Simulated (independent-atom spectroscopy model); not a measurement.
Model calculation of the specular X-ray reflectivity by Parratt recursion with Névot-Croce roughness and Henke factors; no beam divergence or background; θ is the grazing angle of incidence, not 2θ. Photon energy 10000 eV (λ = 1.2398 Å).

Q: A film of BaTiO₃ lies on SiC (density 3.21 g/cm³, roughness 0.62 nm). What thickness, density and surface roughness give this curve?

```tsv
θ (°)	log₁₀ R
0.1	-0.03
0.15	-0.05
0.2	-0.09
0.25	-0.40
0.3	-0.78
0.35	-1.28
0.4	-1.92
0.45	-2.41
0.5	-2.36
0.55	-2.34
0.6	-2.45
0.65	-2.71
0.7	-3.09
0.75	-3.46
0.8	-3.50
0.85	-3.40
0.9	-3.39
0.95	-3.51
1	-3.74
1.05	-4.05
1.1	-4.30
1.15	-4.30
1.2	-4.23
1.25	-4.23
1.3	-4.34
1.35	-4.55
1.4	-4.81
1.45	-5.01
1.5	-5.02
1.55	-4.98
1.6	-5.00
1.65	-5.10
1.7	-5.29
1.75	-5.51
1.8	-5.68
1.85	-5.72
1.9	-5.72
1.95	-5.75
2	-5.86
2.05	-6.02
2.1	-6.21
2.15	-6.36
2.2	-6.43
2.25	-6.46
2.3	-6.52
2.35	-6.62
2.4	-6.77
2.45	-6.94
2.5	-7.08
2.55	-7.17
2.6	-7.23
2.65	-7.31
2.7	-7.42
2.75	-7.56
2.8	-7.71
2.85	-7.84
2.9	-7.95
2.95	-8.04
3	-8.14
3.05	-8.25
```

A: The curve was made with thickness 10 nm, density 5.5 g/cm³ and roughness 0.47 nm. In a fit the fringe spacing fixes the thickness, the fringe contrast, and the critical angle where the film's is the higher one, the density, and the decay at high angle the roughness. Three successive clear minima on this grid, from 0.8° to 1.5°, give λ/(2Δsin θ) ≈ 10 nm without a refraction correction.
